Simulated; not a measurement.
## Deforming TePt

```
CELL_PARAMETERS angstrom
4.11100 0.00000 0.00000
-2.05550 3.56023 0.00000
0.00000 0.00000 5.44600
ATOMIC_POSITIONS crystal
Te 0.33333 0.66667 0.25000
Te 0.66667 0.33333 0.75000
Pt 0.00000 0.00000 0.00000
Pt 0.00000 0.00000 0.50000
```

Atoms are numbered in the order listed.

The conventional cell has a = 4.111 Å, b = 4.111 Å, c = 5.446 Å, α = 90.00°, β = 90.00°, γ = 120.00°. Around Te (atom 1) lie 6 Pt at 2.74 Å. Pt (atom 3) has 2 Pt at 2.72 Å and 6 Te at 2.74 Å as nearest neighbours.

The geometry is COD entry 1523756, unchecked; take it as a test cell.

Spin–orbit coupling is left out, though it moves levels of the heavy atoms by tenths of an eV or more.

The calculation used an electronic-structure code, DFT, LDA, all-electron PAW with datasets made for the crystal, scalar-relativistic.

Numerical set-up: a Γ-centred 9×9×6 k mesh, Fermi–Dirac smearing of 0.05 eV, cutoff 260 eV (chosen by the program for this cell), no spin polarisation.

The unchanged cell is at 8.63 GPa.

In a metal, stresses and small energies carry noise from the k mesh.

x, y and z are the Cartesian axes of the cell as listed; fractional coordinates follow a strain, and an engineering shear is twice the off-diagonal strain component.

Question: One change gave: energy change under 1 meV/atom; stress change (xx, yy, zz, yz, xz, xy) 0.04, 0.03, 0.03, 0.25, 0.26, 0.30 GPa, compression positive; change of the force on Te2 (0.041, 0.001, 0.001) eV/Å. Which change was it?
A. equal xy, yz and zx engineering shear strains of -1 %
B. equal xy, yz and zx engineering shear strains of -2 %
C. equal xy, yz and zx engineering shear strains of +1 %
D. equal xy, yz and zx engineering shear strains of +2 %

Answer: A. For equal xy, yz and zx engineering shear strains of -2 %: energy change +2 meV/atom; stress change (xx, yy, zz, yz, xz, xy) 0.17, 0.13, 0.13, 0.53, 0.55, 0.62 GPa, compression positive; change of the force on Te2 (0.086, 0.005, 0.007) eV/Å. For equal xy, yz and zx engineering shear strains of +1 %: energy change under 1 meV/atom; stress change (xx, yy, zz, yz, xz, xy) 0.04, 0.04, 0.03, -0.22, -0.22, -0.26 GPa, compression positive; change of the force on Te1 (0.038, -0.001, -0.001) eV/Å. For equal xy, yz and zx engineering shear strains of +2 %: energy change +2 meV/atom; stress change (xx, yy, zz, yz, xz, xy) 0.15, 0.15, 0.11, -0.42, -0.42, -0.49 GPa, compression positive; change of the force on Te1 (0.074, -0.003, -0.006) eV/Å.

Cost: 5 timed runs behind this (inputs of 4 atoms) needed 26 to 81 s of wall time each (median 73 s), on one thread of Arm Neoverse V2 or Intel Xeon 6975P-C (Granite Rapids). Launch command: `dft run input.yaml --threads 1 --pin off --max-ram 4096MiB --backend cpu --events-out ev --progress --plain --runs-dir out`. The hosts were shared, and the program was a development build.
